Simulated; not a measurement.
Problem. Each is relaxed and computed with DFT-r²SCAN with PAW potentials. Which is the only one with a gap?
(A) VP, NiAs type
(B) VCu3Se4, P-43m (V on 1a, Cu on 3d, Se on 4e)
(C) VP2, C2/m (V on 4i, P on 4i, P on 4i)
(D) EuCuAs, P6_3/mmc (Eu on 2a, Cu on 2d, As on 2c)

Solution. B, VCu3Se4, P-43m (V on 1a, Cu on 3d, Se on 4e). VCu3Se4: gap 0.99 eV (indirect); VP2: metal; EuCuAs: metal; VP: metal. The 4f shell is in the valence, and the state reached may lie above the lowest one. Spin orders computed, not proven ground states: EuCuAs, P6_3/mmc (Eu on 2a, Cu on 2d, As on 2c) ferromagnetic. Standing as an ambient phase not checked: VCu3Se4, P-43m (V on 1a, Cu on 3d, Se on 4e); VP2, C2/m (V on 4i, P on 4i, P on 4i); EuCuAs, P6_3/mmc (Eu on 2a, Cu on 2d, As on 2c); VP, NiAs type. Perhaps ordered models of mixed-site phases: EuCuAs, P6_3/mmc (Eu on 2a, Cu on 2d, As on 2c). All cells were relaxed under the symmetry of their starts (and spin orders); stability against distortions was not tested throughout. Rows with no word on spin ran without spin polarisation. No Hubbard U is applied. Scalar-relativistic: spin–orbit coupling is off unless named, which matters more the heavier the elements.

Potentials: the later of the program's two PAW sets.
